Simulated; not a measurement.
Pressure against volume: ZrRh₃

```xyz
4
Lattice="3.9200 0.0000 0.0000 0.0000 3.9200 0.0000 0.0000 0.0000 3.9200" Properties=species:S:1:pos:R:3 pbc="T T T"
Zr    0.0000    0.0000    0.0000
Rh    0.0000    1.9600    1.9600
Rh    1.9600    0.0000    1.9600
Rh    1.9600    1.9600    0.0000
```

The cell comes from COD entry 1539035, which wasn't checked; take it as a given geometry.

Spin polarisation is left out, and whether a magnetic state lies lower isn't shown here.

All numbers are computed: DFT, PBEsol, all-electron LAPW, scalar-relativistic; DFT, PBEsol, PAW with the program's default frozen-core files, scalar-relativistic.

For LAPW: a Γ-centred 9×9×9 k mesh, Fermi–Dirac smearing of 0.08 eV, basis error target 0.5 meV/atom, no spin polarisation. PAW takes a cutoff of 420 eV at this cell (files made with PBE, cores remade for this functional). The runs share mesh, smearing and spin set-up. Plane-wave (PAW) pressures include the program's estimate of the Pulay term.

The cell above is scaled evenly, with fractional coordinates and shape held.

```csv
V/V(cell),V (Å³/atom),"P, LAPW (GPa)","P, PAW (GPa)"
0.9400,14.156,13.46,13.46
0.9600,14.457,7.46,7.46
0.9800,14.758,2.11,2.11
0.9900,14.908,-0.34,-0.34
1.0000,15.059,-2.65,-2.66
1.0100,15.210,-4.84,-4.84
1.0200,15.360,?,?
1.0400,15.661,-10.68,-10.68
1.0600,15.963,-14.04,-14.04
```

Problem. Fill in the row V/V(cell) = 1.0200.

Solution. P, LAPW (GPa) = -6.90, P, PAW (GPa) = -6.90.

Problem. What do Birch–Murnaghan fits to the pressures give?

Solution. LAPW: V0 = 14.89 Å³/atom, B0 = 237 GPa, B0′ = 4.7; PAW: V0 = 14.89 Å³/atom, B0 = 237 GPa, B0′ = 4.7.

PAW's V0 lies 0.00 % from the all-electron value and its B0 0.0 %. Symmetry fixes shape and coordinates here, so this is the relaxed modulus.

Run times: 18 timed runs behind this (inputs of 4 atoms) took 4.7 s to 2.3 min of wall time each (median 45 s), on one thread of Arm Neoverse V1 or Arm Neoverse V2. Launch command: `dft run input.yaml --threads 1 --pin off --max-ram 4096MiB --backend cpu --events-out ev --progress --plain --runs-dir out`. The hosts were shared, so the times are rough. The program was a development build.
